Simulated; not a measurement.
## What DFT gives for HfRu

```xyz
2
Lattice="3.3933 0.0000 0.0000 0.0000 3.3933 0.0000 0.0000 0.0000 3.3933" Properties=species:S:1:pos:R:3 pbc="T T T"
Ru    0.0000    0.0000    0.0000
Hf    1.6966    1.6966    1.6966
```

Single point with r2SCAN, no spin polarisation. Cutoff 500 eV, PAW datasets, 10×10×10 Γ-centred k mesh, fermi-dirac filling (width 0.1 eV).

(1) Is the cell too large or too small?

(2) What happens at the Fermi level?

(3) What do density and ELF say about some of the short contacts?

(4) How is the charge shared?

(5) What is the formation energy?

Origin: a known structure type with other elements, at an estimated volume, so it need not be a known compound. Caveats: atoms or cell far from equilibrium.

Results:

(1) The pressure is -22.6 GPa (compression positive), so with the atoms held at these fractions the cell would first shrink.

(2) It is a metal, with about 0.31 states/eV a cell as the mean within 0.25 eV of the Fermi level, mostly Hf d (42 %) and Ru d (36 %).

(3) Ru–Hf at 2.94 Å: least valence density 0.25 e/Å³ and ELF 0.23 there. Ru–Ru at 3.39 Å: least valence density 0.19 e/Å³ and ELF 0.48 there. Hf–Hf at 3.39 Å: least valence density 0.14 e/Å³ and ELF 0.25 there. Both are smooth PAW fields, read partly inside the augmentation spheres.

(4) Bader charges in e: Hf +1.61, Ru -1.61. In the mean Hf gives up most and Ru takes most.

(5) -0.65 eV an atom against the elements' usual phases (free molecules for gases, crystals otherwise, with no correction for O₂ or N₂), so it is bound against them; other compounds may still compete. Relaxing would lower it.

Cost: the run behind this (2 atoms in its input) took 17 s on one thread (processor not recorded). The program was a development build.
